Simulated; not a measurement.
ZrB₂ (P6/mmm), relaxed with LDA (plane waves, PAW): a = b = 3.133 Å, c = 3.489 Å, α = β = 90.00°, γ = 120.00°.

- ΔH_f (eV/atom) = -1.08
- B₀ by P(V) fit (GPa) = 260
- K_Hill (GPa) = 261
- G_Hill (GPa) = 251
- highest Γ mode, no LO–TO term (cm⁻¹) = 795
- Θ_D (K) = 959

Problem. The same phase is relaxed and computed with PBEsol in the same code. What are the cell and these values now?

Solution. a = 3.1549 Å, b = 3.1549 Å, c = 3.5070 Å, α = 90.00°, β = 90.00°, γ = 120.00°.

* **ΔH_f (eV/atom)**: -1.08
* **B₀ by P(V) fit (GPa)**: 250
* **K_Hill (GPa)**: 250
* **G_Hill (GPa)**: 244
* **highest Γ mode, no LO–TO term (cm⁻¹)**: 786
* **Θ_D (K)**: 947

All cells were relaxed under the symmetry of their starts (and spin orders); stability against distortions was not tested throughout. Named crystals with no word on spin ran without spin polarisation. Scalar-relativistic: spin–orbit coupling is off unless named, which matters more the heavier the elements.

Potentials: the earlier of the program's two PAW sets. The files were generated under PBE; for other functionals the program regenerates the frozen cores, and for LDA and PBEsol the local potential too.

The program is a plane-wave DFT code.

Formation energies count from the lowest solids of the elements computed at the same level, not from gases.
